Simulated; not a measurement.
**TiBr3 and its competing phases**

Level of theory: DFT PBE, scalar-relativistic, plane waves, PAW. All cells share a 420 eV cutoff and Γ-centred k meshes spaced at most about 0.3 Å⁻¹ (about 0.25 or finer for metals, 2π included). Spin is collinear.

The zero of energy is the elements' standard structures at the same level; no fitted shifts are applied. The references include crystalline Br.

All energies are static (0 K, no zero-point motion). Weakly bound directions are ill-defined at this level, which has no dispersion term (Cmmm, P-1), and this can change margins and order among such cells. In such compounds of Ti a zero gap at this level may well be an artefact, since no Hubbard U is applied. The reference form of Br is held partly by dispersion forces, which this level lacks. Another magnetic order may lie lower.

The competitors are the elements and 3 reference phases of this chemical system (from databases or known types: TiBr2, TiBr3, TiBr4), relaxed at the same level; some compounds that the Crystallography Open Database lists (Ti7Br16) aren't among them, so the margin is a lower bound.

The candidate was reached from: random cell.

Space group Cmmm (No. 65). a = 5.134 Å, b = 14.564 Å, c = 3.669 Å, α = 90.00°, β = 90.00°, γ = 90.00°
```json
{"atom": "Ti", "site": "2d", "symmetry": "mmm", "x": "0.0000", "y": "0.0000", "z": "0.5000"}
{"atom": "Br", "site": "4i", "symmetry": "m2m", "x": "0.5000", "y": "0.3741", "z": "0.0000"}
{"atom": "Br", "site": "2c", "symmetry": "mmm", "x": "0.5000", "y": "0.0000", "z": "0.5000"}
```

Question: Where does it stand against these competitors?

Answer: Not the lowest form: another structure of the same formula lies lower. Its formation energy is -1.163 eV/atom. The lowest competing phase at this composition is this:

| phase | space group | source | share of atoms | ΔE_f (eV/atom) |
| --- | --- | --- | --- | --- |
| TiBr3 | P-1 (No. 2) | COD | 1.0000 | -1.231 |

The candidate lies 68 meV/atom above this phase. Its margin to the true hull is at least that. The candidate matches no cell in the subsets of the Crystallography Open Database and the Materials Project at hand. Checks: imaginary modes on a 2×2×2 q mesh (to 105i cm⁻¹). So it is a saddle point, neither stable nor metastable. It carries parallel moments up to 0.8 μB.
